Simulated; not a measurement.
# Calculated with an electronic-structure code: HS, settings compared

input.yaml:

```yaml
crystal:
  lattice:
    - [0.0, 2.458811, 2.458811]
    - [2.458811, 0.0, 2.458811]
    - [2.458811, 2.458811, 0.0]
  atoms:
    - { symbol: S, position: [0.0, 0.0, 0.0] }
    - { symbol: H, position: [0.5, 0.5, 0.5] }
  symmetry: { tolerance: 0.0003 }
kpoints:
  mp_grid: { grid: [6, 6, 6], shift: [0, 0, 0] }
magnetization:
  spin_polarized: false
scf:
  occupations: { method: fermi_dirac }
hamiltonian:
  pseudopotentials: { kind: paw }
  xc: pbe
basis:
  ecutwfc: 420
output:
  forces: true
  stress: true
  eigenvalues: true
```

The command:

```bash
dft run input.yaml --threads 1 --pin off --max-ram 2560MiB --backend cpu --events-out ev --progress --plain --runs-dir out
```

Origin of the cell: a known structure type with other elements, at an estimated volume, so it need not be a known compound.

The smearing width isn't typed, so it takes its default of 0.1 eV.

Output of this run (shortened):

```
Pseudopotentials: kind: paw
Pseudopotential: S, paw, valence charge 6, recommended cutoff 420 eV (normal), S.paw
Pseudopotential: H, paw, valence charge 1, recommended cutoff 420 eV (normal), H.paw
Functional definition: PBE
  exchange = pbe_x(kappa = kappa, mu = beta*pi^2/3)
  correlation = pbe_c(beta = beta)
Crystal: 2 atoms, lattice volume = 29.731 Å³
Basis set: ecut = 420 eV, 561 PW (Γ), exchange–correlation on 48×48×48 points (8 copies of the dense FFT grid, shifted against one another)
Bands: 8, of which v1, the nominal top of the filled ones, is band 4 counted from 1 (3 counted from 0)
Symmetry: 48 space group operations
Space group: Fm-3m (ITA 225), of the structure as read, at distance tolerance 9.3e-4 Å
k-points: 16 of 216
[… 4 lines left out …]
Initial density: superposition of atomic densities (neutral atoms: chi_scale 0, normalization atom), corrected by the library's trained network
Functional: x = pbe(κ = 0.804, μ = 0.219515), c = pbe(β = 0.066725)
SCF iter   1: F=—  HF=-914.926124 eV  Δρ=2.65e-3  dr2=2.34e-3
SCF iter   2: F=—  HF=-914.927159 eV  Δρ=1.40e-3  dr2=5.72e-4
SCF iter   3: F=—  HF=-914.927492 eV  Δρ=2.10e-4  dr2=1.46e-5
SCF iter   4: F=—  HF=-914.927477 eV  Δρ=5.34e-5  dr2=6.31e-7
SCF iter   5: F=-914.927478 eV  HF=-914.927478 eV  Δρ=7.70e-6  dr2=2.50e-8
SCF iter   6: F=-914.927478 eV  HF=-914.927478 eV  Δρ=1.08e-6  dr2=4.95e-10
SCF 1 converged in 6 iterations: F = -914.927478 eV  dr2 = 4.95e-10
SCF converged after 6 iterations
Free energy (F): -914.927478 eV
Harris-Foulkes:  -914.927478 eV  (|F-HF|=3.34e-10)
Internal energy: -914.868350 eV  (E = F + TS)
E sigma→0 (E₀):  -914.897914 eV
Entropy (-TS):   -0.059128 eV (-29.564 meV/atom)
Fermi energy:    2.518641 eV
--- Per-component energies (eV) ---
  E_band       = -16.005892
  E_kinetic    = 109.676397
  E_local      = -113.239951  (includes V_loc(G=0)·N_el)
  E_nonlocal   = 29.958119
  E_hartree    = 27.572919
  E_xc         = -101.054679
  E_vxc        = -92.448551  (∫ρ·V_xc dr)
  E_paw        = -600.267474  (= ΣΔE_a)
  E_vpaw       = -5.097256  (= ΣTr[D̂ρ^β])
  E_aug_tail   = -0.000686  (compensation charges beyond the density's cutoff)
  E_ewald      = -267.512995
  E_smearing   = -0.059128  (= −TS)
  Σ components = -914.927478   (vs F -914.927478, Δ=0.00e0)
--- Forces (eV/Å), atoms counted from 1 ---
  atom   1  S     -0.000000     0.000000    -0.000000
  atom   2  H      0.000000     0.000000    -0.000000
  max |Σ_I F_I| component: 0.0 eV/Å
--- Stress (GPa, compression-positive) ---
      -14.214602       0.000000      -0.000000
       -0.000000     -14.214602      -0.000000
       -0.000000      -0.000000     -14.214602
  P = ⅓ Tr σ = -14.2146 GPa (-142.146 kbar)
```

The same input was run again with these changes:

1. `basis.ecutrho_ratio` default → 8; `hamiltonian.xc` pbe → lda
2. `kpoints.mp_grid.shift` [0, 0, 0] → [0.5, 0.5, 0.5]
3. `scf.mixing.algorithm` default → msr1; `scf.mixing.beta` default → 0.7; `scf.mixing.ndim` default → 8; `kpoints.mp_grid.grid` [6, 6, 6] → [5, 5, 5]
4. `total_charge` default → 4; `scf.max_iter` default → 80

```csv
run,end,SCF iterations,P (GPa),max force component (eV/Å),moment (μB),ΔE(σ→0) (meV/atom)
base,converged,6,-14.21,0.000,–,0
1,converged,6,-17.73,0.000,–,–
2,converged,6,-14.18,0.000,–,6.26
3,converged,6,-14.75,0.000,–,-9.29
4,converged,6,–,0.000,–,–
```

Energies are compared only where functional, datasets, charge and starting cell are the same.

Not properties of the system: run 3 (too coarse or loose: `kpoints.mp_grid.grid` = [5, 5, 5]), run 4 (a charge that the system can't hold).

Caveats of the base run: no moments, though an odd count or open d shells may carry them; the k mesh is coarse if the cell is a metal.

Run 2: the k mesh keeps only part of the crystal's symmetry.
Run 4: charged cell with a uniform background, whose pressure depends on convention.

The base run ran for 0.53 s on 1 thread of Arm Neoverse V1 (shared host), peak memory 0.24 GiB, from the program's own first density.
